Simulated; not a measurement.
# SiRh: structures and their energies

6 relaxations of SiRh ended in 4 distinct structures. The numbers are results of PBEsol (plane waves to 420 eV, PAW, scalar-relativistic), not measurements.

```tsv
#	space group	Pearson	type	E − E(lowest) (eV/atom)	V (Å³/atom)	coordination	runs ending here
1	P2₁/c	mP8	–	0.00	12.97	–	1
2	Pnma	oP8	–	0.00	13.49	–	1
3	P2₁3	cP8	–	0.01	12.75	–	2
4	Pm-3m	cP2	CsCl type	0.28	12.80	Si 8 (cubic)+6, Rh 8 (cubic)+6	2
```

In the coordination numbers, n+m marks a second, longer set of neighbours. All are gapless at this level. P2₁/c, mP8 is the lowest among the structures calculated here, level within the accuracy with Pnma, oP8; P2₁3, cP8.

Space group P2₁/c (No. 14); a = b = 4.571 Å, c = 5.531 Å, α = γ = 90.00°, β = 116.11°

```tsv
atom	site	symmetry	x	y	z
Si	4e	1	0.2084	0.1480	0.4345
Rh	4e	1	0.3005	0.8541	0.1138
```

Each run could gain symmetry but not lose that of its start, so entries can be saddle points. From databases, or of a type measured for this composition: P2₁/c, mP8; Pnma, oP8; the others are generated cells (placed on structure types, drawn at random, substituted or restacked) that were not matched to a known phase here, though P2₁3, cP8 is the FeSi type, in which RhSi is known to crystallise. Energies are at zero temperature and pressure, without zero-point motion. The runs use different k-meshes, so differences are rounded accordingly. No spin polarisation in the result.
